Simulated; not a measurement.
MgO:
Space group P3m1 (No. 156); a = b = 3.2563 Å, c = 15.4864 Å, α = β = 90.00°, γ = 120.00°

| atom | site | symmetry | x | y | z |
|---|---|---|---|---|---|
| Mg | 1a | 3m. | 0.0000 | 0.0000 | 0.6480 |
| Mg | 1a | 3m. | 0.0000 | 0.0000 | 0.9792 |
| Mg | 1c | 3m. | 0.6667 | 0.3333 | 0.8136 |
| Mg | 1c | 3m. | 0.6667 | 0.3333 | 0.4818 |
| Mg | 1c | 3m. | 0.6667 | 0.3333 | 0.1474 |
| Mg | 1b | 3m. | 0.3333 | 0.6667 | 0.3136 |
| O | 1a | 3m. | 0.0000 | 0.0000 | 0.8518 |
| O | 1a | 3m. | 0.0000 | 0.0000 | 0.5205 |
| O | 1c | 3m. | 0.6667 | 0.3333 | 0.0186 |
| O | 1c | 3m. | 0.6667 | 0.3333 | 0.6862 |
| O | 1c | 3m. | 0.6667 | 0.3333 | 0.3530 |
| O | 1b | 3m. | 0.3333 | 0.6667 | 0.1861 |

Relaxed at zero pressure with plane-wave PAW r²SCAN.

The volume is raised by 6 % and shape and atoms relax at that volume. What pressure results, and how do the axes share the change?

-6.5 GPa; a 1.8 %, b 1.8 %, c 2.3 %; the energy rises by 15 meV/atom.

The gap sampled on the k-mesh is 4.28 eV before. And after?

3.97 eV.

Give the new structure, with the origin chosen so that all atoms are shifted by (2/3, 1/3, 0) against the first table; this shift is no real movement.


Space group P3m1 (No. 156); a = b = 3.3145 Å, c = 15.8442 Å, α = β = 90.00°, γ = 120.00°

| atom | site | symmetry | x | y | z |
|---|---|---|---|---|---|
| Mg | 1c | 3m. | 0.6667 | 0.3333 | 0.6477 |
| Mg | 1c | 3m. | 0.6667 | 0.3333 | 0.9790 |
| Mg | 1b | 3m. | 0.3333 | 0.6667 | 0.8134 |
| Mg | 1b | 3m. | 0.3333 | 0.6667 | 0.4816 |
| Mg | 1b | 3m. | 0.3333 | 0.6667 | 0.1472 |
| Mg | 1a | 3m. | 0.0000 | 0.0000 | 0.3134 |
| O | 1c | 3m. | 0.6667 | 0.3333 | 0.8520 |
| O | 1c | 3m. | 0.6667 | 0.3333 | 0.5208 |
| O | 1b | 3m. | 0.3333 | 0.6667 | 0.0189 |
| O | 1b | 3m. | 0.3333 | 0.6667 | 0.6864 |
| O | 1b | 3m. | 0.3333 | 0.6667 | 0.3533 |
| O | 1a | 3m. | 0.0000 | 0.0000 | 0.1864 |

The phase is kept; no other phase was compared at this pressure.

The workflow started from a Materials Project entry (that database holds measured and hypothetical structures alike); the Crystallography Open Database copy checked does not list it. It is not the phase usual at ambient conditions (space group No. 225). Symmetry was held in the r²SCAN relaxation; its stability against distortions is not shown here.

Potentials: the later of the program's two PAW sets.
